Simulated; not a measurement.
## Nb3Au: computed property card

Nb₃Au:
```
Nb3Au
1.0
    5.17537     0.00000     0.00000
    0.00000     5.17537     0.00000
    0.00000     0.00000     5.17537
Nb Au
6 2
Direct
  0.50000   0.25000   0.00000
  0.50000   0.75000   0.00000
  0.25000   0.00000   0.50000
  0.75000   0.00000   0.50000
  0.00000   0.50000   0.25000
  0.00000   0.50000   0.75000
  0.50000   0.50000   0.50000
  0.00000   0.00000   0.00000
```

Space group Pm-3n (No. 223), A15 (Cr3Si type); conventional cell a = b = c = 5.175 Å, α = β = γ = 90.00°.

Method: PBEsol in a plane-wave PAW code. Geometry: relaxed at this level of theory. Other levels are named where they apply.

**Cell and energy**

| Item | Value |
|---|---|
| Volume per atom | 17.33 Å³ |
| Density | 11.40 g/cm³ |
| Formation energy from the elements (no fitted shifts) | -0.13 eV/atom |

**Electronic structure**

| Quantity | Value |
|---|---|
| Electronic character | metallic (no gap) |
| Density of states at the Fermi level | 1.7 states/eV per atom (mean over ±0.08 eV) |
| Gap with spin–orbit coupling | none (metallic) |

**Mechanics**

| Item | Value |
|---|---|
| Bulk modulus (Birch–Murnaghan fit) | 200 GPa |
| Pressure derivative B′ | 4.4 |
| Elastic constants (relaxed ions, GPa) | C11 = 376, C12 = 113, C44 = 52.1 |
| Mechanical stability | stable (all eigenvalues of C positive) |
| Hill bulk and shear moduli | 201 and 76.2 GPa |
| Young's modulus | 203 GPa |
| Poisson's ratio | 0.33 |
| Debye temperature from the elastic constants | 334 K |

**Phonons**

| Item | Value |
|---|---|
| Highest zone-centre frequency | 242 cm⁻¹ |
| Zone-centre stability | no imaginary mode at Γ |

The first step of the workflow began from a Materials Project structure, measured or hypothetical; the Crystallography Open Database files this formula in space group No. 223, but the cells were not matched. Its standing as an ambient phase is unchecked. The cell was relaxed with PBEsol under the symmetry of its start. The run is not spin-polarised. As this level gives no gap, shear constants depend on the k-mesh and smearing (Fermi–Dirac, 0.1 eV here). As this level gives no gap, phonon frequencies hold no LO–TO term and depend on the k-mesh and smearing (Fermi–Dirac, 0.1 eV here). The references are the lowest solids computed at this level, not always the standard phases. Spin–orbit coupling is left out wherever it is not named.

Potentials: the later of the program's two PAW sets.
